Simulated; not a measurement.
SiS2 (Ibam), relaxed with PBE (plane waves, PAW): a = 6.392 Å, b = 11.113 Å, c = 5.593 Å, α = β = γ = 90.00°.

```
Quantity        Value
--------------  -----
gap (eV)         3.09
ΔH_f (eV/atom)  -0.68
```

**Question.** The same phase is relaxed and computed with r²SCAN in the same code. What are the cell and these values now?

**Answer.** a = 5.8005 Å, b = 9.9051 Å, c = 5.5459 Å, α = 90.00°, β = 90.00°, γ = 90.00°.

- gap (eV): 3.30
- ΔH_f (eV/atom): -0.76

Relaxed far from the usual cell of the phase: SiS2, Ibam (Si on 4a, S on 8j) with PBE. Weakly bound layers, chains or molecules computed without a dispersion correction, so cells and soft constants are ill determined: SiS2, Ibam (Si on 4a, S on 8j) with PBE; SiS2, Ibam (Si on 4a, S on 8j) with r²SCAN. All cells were relaxed under the symmetry of their starts (and spin orders); stability against distortions was not tested throughout.

Potentials: the earlier of the program's two PAW sets. The files were generated under PBE; for other functionals the program regenerates the frozen cores, and for LDA and PBEsol the local potential too.

The program is a plane-wave DFT code.

Formation energies count from the lowest solids of the elements computed at the same level, not from gases.
